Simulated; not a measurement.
Relaxed-ion elastic tensor of ZrTa (L1₀ or tetragonal B2, space group No. 123) in GPa (Voigt order), the unnamed program at the PBEsol level (PAW); density 11.46 g/cm³, 19.71 Å³ per atom.

```
  172    122    117    0.0    0.0    0.0
  122    172    117    0.0    0.0    0.0
  117    117    216    0.0    0.0    0.0
  0.0    0.0    0.0   29.2    0.0    0.0
  0.0    0.0    0.0    0.0   29.2    0.0
  0.0    0.0    0.0    0.0    0.0  -18.0
```

Task: Is the crystal mechanically stable?

Result: No: the smallest eigenvalue of C is -18.0 GPa.

Space group P4/mmm (L1₀ or tetragonal B2). The start of the workflow was typed in or built on a structure type; neither database checked (COD, Materials Project) lists it. Its standing as an ambient phase is unchecked. The cell was relaxed with PBEsol under the symmetry of its start. At this level the phase is mechanically unstable. The run is not spin-polarised. Its formation energy is positive at this level, so the cell may be metastable or incomplete. As this level gives no gap, shear constants depend on the k-mesh and smearing (Fermi–Dirac, 0.1 eV here). On the denser mesh and wider smearing of the elastic run this cell carries a stress of 0.4 GPa. Scalar-relativistic: spin–orbit coupling is off unless named, which matters more the heavier the elements.

Potentials: the earlier of the program's two PAW sets. The files were generated under PBE; for other functionals the program regenerates the frozen cores, and for LDA and PBEsol the local potential too.
